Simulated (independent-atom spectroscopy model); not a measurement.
Calculated: angle-resolved photoelectron peak ratio of a uniform film on a substrate, with effective attenuation lengths from TPP-2M inelastic mean free paths (nominal band gaps) corrected for elastic scattering by the single-scattering albedo, Dirac-Hartree-Slater cross sections, magic-angle geometry in the dipole approximation. Angles are from the surface normal. Film Bi₂Se₃ (6.47 g/cm³) on Al₂O₃ (3.95 g/cm³), photon energy 9251.7 eV, peaks Bi 3p3/2 (film) and Al 1s (substrate).

Attenuation lengths: 8.56 nm for the film peak in the film, 10.6 nm for the substrate peak in the film and 12.7 nm in the substrate.

Question: The model is R = R∞·[1 − exp(−d/(L_f cos θ))]/exp(−d/(L_s cos θ)), with L_f and L_s the lengths of the film and substrate peaks in the film, and R∞ = 1.612 the ratio of the two bulk signals. How thick is the film?

| emission angle (°) | film/substrate ratio |
| --- | --- |
| 0 | 1.88 |
| 10 | 1.92 |
| 20 | 2.04 |
| 30 | 2.29 |
| 40 | 2.72 |
| 45 | 3.06 |
| 50 | 3.54 |
| 55 | 4.26 |

Answer: d = 7.4 nm. At normal emission 1 − exp(−d/L_f) = 0.579 and exp(−d/L_s) = 0.496, which gives R ≈ 1.88.
